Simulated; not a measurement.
CaTiO$_{3}$ (cubic perovskite)

```xyz
10
Lattice="7.6088 0.0000 0.0000 3.8044 3.8044 0.0000 0.0000 0.0000 3.8044" Properties=species:S:1:pos:R:3 pbc="T T T"
Ca     0.0000     0.0000     0.0000
Ca     3.8044     0.0000     0.0000
Ti     1.9022     1.9022     1.9022
Ti     5.7066     1.9022     1.9022
O      7.6088     1.9022     1.9022
O      3.8044     1.9022     1.9022
O      1.9022     1.9022     0.0000
O      5.7066     1.9022     0.0000
O      1.9022     0.0000     1.9022
O      5.7066     0.0000     1.9022
```

A phonon eigenvector at M = (0.5, 0.5, 0.0) is frozen into this cell: atom i moves by Q times the vector below, so Q is the largest atomic displacement, in Å. The cell is held. (q is in reciprocal vectors of the primitive cell; the cell shown is doubled to hold the pattern.)

```json
[
 {"atom": "O5", "x": "0.000", "y": "1.000", "z": "0.000"},
 {"atom": "O6", "x": "0.000", "y": "-1.000", "z": "0.000"},
 {"atom": "O9", "x": "-1.000", "y": "0.000", "z": "0.000"},
 {"atom": "O10", "x": "1.000", "y": "0.000", "z": "0.000"}
]
```

Atoms not listed stay in place.

Level of theory: LDA (plane waves to 420 eV, PAW, scalar-relativistic). k mesh 9×9×9 (Γ-centred), Fermi-Dirac smearing 0.05 eV. Energies are smeared free energies. CaTiO3 is run without spin polarisation. CaTiO3 was relaxed with its symmetry unable to fall. The PAW data are the program's earlier set. This is a high-temperature form of CaTiO3. The zero of ΔE is the undisplaced structure.

The scan covers Q from -0.660 to 0.660 Å in 13 points.

Task: Is this a single well or a double well?

Result: A double well: the undisplaced structure is a maximum between two minima.

Task: Which space group does the distorted structure have?

Result: P4/mbm (No. 127), lowered from Pm-3m.

Task: By a smooth curve, how deep is the well, measured from the undisplaced structure?

Result: 445 meV/cell, cell held fixed.

Task: What is the energy change at Q = 0.660 Å?

Result: 248 meV/cell.

Task: By a smooth curve through the points, how far does the most displaced atom move to reach the deepest minimum?

Result: 0.43 Å from zero.

(A displaced cell: forces are minus the slopes of the energy, force constants its curvatures, and phonons follow from these.)
